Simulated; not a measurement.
# EuMn3 (AuCu3-type structure)

The computed numbers are results of PBE+U (U_eff = 6 eV on Eu 4f), scalar-relativistic (collinear spin) in a plane-wave PAW code at 420 eV, 8×8×8 k-mesh, Gaussian smearing of 0.05 eV; PAW files: the program's generated set soft_2.

```
CELL_PARAMETERS angstrom
4.19926 0.00000 0.00000
0.00000 4.19926 0.00000
0.00000 0.00000 4.19926
ATOMIC_POSITIONS crystal
Eu 0.00000 0.00000 0.00000
Mn 0.00000 0.50000 0.50000
Mn 0.50000 0.50000 0.00000
Mn 0.50000 0.00000 0.50000
```

The start was a prototype's sites filled with these elements, not a measured cell.

Magnetic state: ferrimagnetic, site spin moments Eu 6.84; Mn -3.54 μB.

The run above is the reference. The same cell was run again with other input settings; several of them aren't fit for production, so the rows show the settings' effect and aren't properties of the material.

| keys changed | outcome | ΔE (meV/atom) | P (GPa) | gap on the mesh (eV) | cell moment (μB) | largest force component (eV/Å) | SCF iterations | rough core-seconds | new warnings |
| --- | --- | --- | --- | --- | --- | --- | --- | --- | --- |
| none (reference) | converged | 0.0 | 0.0 | metal | -3.61 | 0.000 | – | – | – |
| basis.ecutwfc: 420 → "250 eV"; scf.initial_density.chi_scale: 0.1; basis.ecutrho_ratio: 4 → 9 | converged | 1331.8 | 1.1 | metal | -3.61 | 0.000 | 18 | 30 | cutoff below recommended |
| hamiltonian.xc: "pbe" → "rpbe" | converged | – | 3.4 | metal | -3.64 | 0.000 | 20 | 60 | – |
| scf.n_extra_bands: 4; scf.mixing.algorithm: "msr1"; scf.mixing.beta: 0.7; kpoints.mp_grid.shift: [0.5, 0.5, 0.5] | converged | -6.0 | -0.1 | metal | -3.59 | 0.000 | 18 | 30 | moment headroom below auto; open shell order search |
| scf.mixing.preconditioner: "local_kerker"; scf.mixing.algorithm: "broyden"; scf.mixing.beta: 0.7; scf.mixing.ndim: 2; basis.xc_grid: 3 | converged | 0.0 | 0.0 | metal | -3.61 | 0.000 | 25 | 70 | – |

ΔE is the energy with the smearing extrapolated to zero. It is left out where the change alters the Hamiltonian or the spin treatment. The varied runs start from atomic densities (corrected by the program's trained start where that serves), with the default search for lower states unless a row changes it, while the reference went on from a saved state, so a magnet may end in another state whatever the setting.

(1) What happens with these changes: kpoints.mp_grid.shift: [0.5, 0.5, 0.5]; scf.lower_state_search: "light"?

(2) What happens with these changes: kpoints.mp_grid.shift: [0.5, 0.5, 0.5]; kpoints.mp_grid.grid: [8, 8, 8] → [12, 12, 12]?

Answers:

(1) outcome converged, ΔE (meV/atom) -6.0, P (GPa) -0.1, gap on the mesh (eV) metal, cell moment (μB) -3.59, largest force component (eV/Å) 0.000, SCF iterations 20, rough core-seconds 40.

(2) outcome converged, ΔE (meV/atom) -3.7, P (GPa) -0.2, gap on the mesh (eV) metal, cell moment (μB) -3.56, largest force component (eV/Å) 0.000, SCF iterations 19, rough core-seconds 90.

3 further runs (cut off, refused for memory, with changed atoms or starts, or in doubt) are left out.

Of the reference: With a Hubbard U or exact exchange the result depends on the state in which the open shell ends, and a lower one can't be excluded. Spin–orbit coupling, which matters for such heavy elements, is left out. Site moments are of spin, integrated over atomic spheres.

Hardware used for the timed runs behind this: 2 threads of Arm Neoverse V2. The hosts were shared with other jobs. The program was a development build.
